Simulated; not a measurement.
## What is wrong with this input? (TiO)

Intended: TiO, PBE, plane waves and PAW. The input:

```yaml
crystal:
  lattice:
    - [3.0309987015, 0.0, 0.0]
    - [-1.5154993507, 2.6249218743, 0.0]
    - [0.0, 0.0, 3.2377]
  atoms:
    - { symbol: Ti, position: [0.6465867432, 0.3285500239, -0.0039764974] }
    - { symbol: O, position: [0.0695383463, 0.0278028504, 0.5587958749] }
basis:
  ecutwfc: 420
kpoints:
  mp_grid: { grid: [6, 6, 6] }
hamiltonian:
  xc: pbe
scf:
  occupations: { method: gaussian, width: 0.1 }
output:
  forces: true
  stress: true
  eigenvalues: true
relax:
  adjacent_minimum: "off"
  f_tol: 0.005
  max_steps: 2
  cell: { stress_tol: 0.05 }
```

Command:

```bash
dft run input.yaml --threads 1 --pin off --max-ram 2560MiB --backend cpu --events-out ev --progress --plain --runs-dir out
```

Output, shortened (HF is the Harris–Foulkes energy, dr2 the density residual in eV):

```text
k-points: 112 of 216 (time reversal used)
Initial density: superposition of atomic densities, corrected by the library's trained network
SCF iter   1: HF=-3068.528861 eV  Δρ=9.13e-3  dr2=1.40e-2
SCF iter   2: HF=-3068.527900 eV  Δρ=4.08e-3  dr2=2.41e-3
SCF iter   3: HF=-3068.528414 eV  Δρ=9.95e-4  dr2=1.47e-4
SCF iter   4: HF=-3068.528395 eV  Δρ=1.89e-4  dr2=3.91e-6
   ...
SCF 1 converged in 6 iterations: F = -3068.528397 eV  dr2 = 6.64e-9
relax step   1: F+E_penalty+E_count = -3068.52839706 eV  Δ(F+E_penalty+E_count) = +0.000e0 eV  max|allowed force component| = 4.901e-1 eV/Å  Δτ_max = 0.0000 Å  P = -29.409 GPa  Ω = 25.760 Å³  (6 SCF iters, dr2 threshold 1.00e-7 eV, accepted)
Crystal: 2 atoms, lattice volume = 22.968 Å³
Basis set: ecut = 420 eV, 443 PW (Γ), exchange–correlation on 48×48×48 points (8 copies of the dense FFT grid, shifted against one another)
Initial density: handed on by an earlier stage of this run
SCF iter   6: HF=-3069.084901 eV  Δρ=1.24e-5  dr2=2.31e-8
SCF iter   7: HF=-3069.084901 eV  Δρ=1.88e-6  dr2=4.78e-10
SCF iter   8: F=-3069.084901 eV  HF=-3069.084901 eV  Δρ=3.41e-7  dr2=8.72e-12
SCF 2 converged in 8 iterations: F = -3069.084901 eV  dr2 = 8.72e-12
relax step   2: F+E_penalty+E_count = -3069.08490075 eV  Δ(F+E_penalty+E_count) = -5.565e-1 eV  max|allowed force component| = 6.579e-1 eV/Å  Δτ_max = 0.0394 Å  P = -21.682 GPa  Ω = 22.968 Å³  energy of the carried Pulay correction = +9.106e-3 eV  (8 SCF iters, accepted)
Step failed. What follows is not a result of the run: it is the report of the last solve that finished, which converged after 8 SCF iterations.
Free energy (F): -3069.084901 eV
E sigma→0 (E₀):  -3069.084839 eV
Entropy (-TS):   -0.000124 eV (-0.062 meV/atom)
Fermi energy:    13.767796 eV
--- Forces (eV/Å), atoms counted from 1 ---
  atom   1  Ti     0.65791905     0.30439261     0.64994682
  atom   2  O     -0.65791913    -0.30439265    -0.64994504
--- Stress (GPa, compression-positive) ---
      -18.035687      -0.588101       3.896046
       -0.588101     -18.265683       1.870386
        3.896046       1.870386     -30.401788
  P = ⅓ Tr σ = -22.2344 GPa (-222.344 kbar)
```

Task: What is the cause?
A. A relaxation cut at too few steps
B. A key that the program doesn't know
C. Starting moments without spin polarisation
D. A smearing wider than the gap allows
E. Spin-orbit coupling without non-collinear spin

Result: A. Forces or stress still stood over their tolerances at the last step allowed. The cure is more steps.

The change to the input:

```diff
 relax:
-  max_steps: 2
+  max_steps: 100
```

Result of the mended run: no gap, a pressure of 0.00 GPa.

The mended run took 35 s on 1 thread of Intel(R) Xeon(R) Processor @ 2.70GHz, with other jobs on the host, peak memory 0.38 GiB.

This form isn't the usual stable structure of the compound.